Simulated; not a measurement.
LiNbO$_{3}$ in space group R3c (No. 161; Li on 6a, Nb on 6a, O on 18b) at seven volumes, the unnamed program at the PBEsol level (PAW), shape and atoms relaxed at each. One row is withheld.

```tsv
V (Å³/atom)	P (GPa)	gap on the k-mesh (eV)
9.574	13.31	3.63
9.890	8.14	3.60
10.206	3.73	3.57
10.521	0.00	3.51
10.837	?	?
11.152	-5.50	3.44
11.468	-7.26	3.40
```

Question: Fit the shown pressures and predict the withheld one.

Answer: Third-order Birch–Murnaghan: P = (3/2)B₀(x^(7/2) − x^(5/2))[1 + (3/4)(B′ − 4)(x − 1)] with x = (V₀/V)^(2/3). Least squares on the six rows gives V₀ = 10.527 Å³/atom, B₀ = 108.8 GPa, B′ = 5.46. At V = 10.837, x = 0.9808 and P = -2.92 GPa. The run itself gave -3.09 GPa.

Question: Do the same for the gap.

Answer: A parabola in y = ln(V/V₀) gives E_g = 3.52 + (-1.3)y + (-1)y² eV; at y = 0.0290 that is 3.48 eV. The run gave 3.47 eV.

The PBEsol relaxation kept the symmetry of its start. The run is not spin-polarised. Spin–orbit coupling is left out wherever it is not named.

Potentials: the later of the program's two PAW sets.
